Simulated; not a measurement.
CmSe (PtS-type structure)

Method: PBE+U (U_eff = 4 eV on Cm 5f), scalar-relativistic; collinear spin; PAW, 420 eV, 8×8×4 k-mesh, Gaussian smearing of 0.05 eV; PAW files: the program's generated set soft_2.

```yaml
crystal:
  lattice:
    - [4.28008, 0.00000, 0.00000]
    - [0.00000, 4.28008, 0.00000]
    - [0.00000, 0.00000, 7.79558]
  atoms:
    - { symbol: Cm, position: [0.00000, 0.50000, 0.00000] }
    - { symbol: Cm, position: [0.50000, 0.00000, 0.50000] }
    - { symbol: Se, position: [0.00000, 0.00000, 0.25000] }
    - { symbol: Se, position: [0.00000, 0.00000, 0.75000] }
```

This is a trial structure: such lanthanide and actinide compounds mostly take the rock-salt structure.

The geometry is fixed. Moments are started on Cm in several ways. Signs follow the order of those atoms. q is the propagation vector of an order in a doubled cell, in units of this cell's reciprocal vectors; doubled cells take an equivalent mesh or are counted from a ferromagnetic run in the same cell, unless said otherwise. Energies count from the first row, the state in which the cell was relaxed.

The starts:
- ferromagnetic
- no spin polarisation
- antiferromagnetic in the cell, signs +-
- antiparallel, q = (0, 0, 1/2), signs ++--
- antiparallel, q = (0, 1/2, 0), signs ++--

(1) Which start ends lowest?

Answer:

(1) Lowest: ferromagnetic.

| start | largest typed moment (μB) | ΔE (meV/atom) | gap on the mesh (eV) | P (GPa) | final spin moments (μB) |
| --- | --- | --- | --- | --- | --- |
| ferromagnetic | 7.66* | 0.0 | metal | 0.0 | Cm 6.96 |
| no spin polarisation | 0.00 | 2854.5 | metal | 2.3 | none |
| antiferromagnetic in the cell, signs +- | 7.00* | 10.4 | metal | -0.1 | Cm 6.92, -6.92 |
| antiparallel, q = (0, 0, 1/2), signs ++-- | 7.00* | 8.4 | metal | 0.0 | Cm 6.91, -6.91 |
| antiparallel, q = (0, 1/2, 0), signs ++-- | 7.00* | 10.5 | metal | 0.0 | Cm 6.93, 6.91, -6.93, -6.91 |

A star marks runs that didn't start from the typed moments alone: they went on from the state of an earlier run.

The program noted a lower state or an instability beside: antiferromagnetic in the cell, signs +-; antiparallel, q = (0, 0, 1/2), signs ++--; antiparallel, q = (0, 1/2, 0), signs ++--. The lower rows of the table may be what it saw.

The atoms aren't at rest in: antiparallel, q = (0, 1/2, 0), signs ++-- (forces up to 0.09 eV/Å), so relaxing would lower that row.

The row without spin polarisation prices the pairing of the open shell's electrons, in one of several fillings that the shell can take under U, not a magnetic ordering energy.

Only orders that fit these small cells were tried, so the real crystal's order may be another.

Scalar-relativistic only: spin–orbit splittings of the heavy atoms' levels are missing. Site moments are of spin, integrated over atomic spheres.

The state of the open shells isn't shown to be the lowest.

Timing: 6 of the runs behind this (inputs of 4 to 8 atoms) took 39 s to 2.9 min of wall time each (median 87 s), on 2 threads of Intel Xeon Platinum 8259CL (Skylake/Cascade Lake). Among them: PBE+U fixed-volume relaxation (4 atoms), 65 s; PBE+U single point (4 runs, 4 to 8 atoms), 39 s to 2.9 min each. Launch command: `dft run input.yaml --threads 2 --pin off --max-ram 3072MiB --backend cpu --events-out ev --progress --plain --runs-dir out`. This isn't a like-for-like benchmark. The hosts were shared, and the program was a development build.
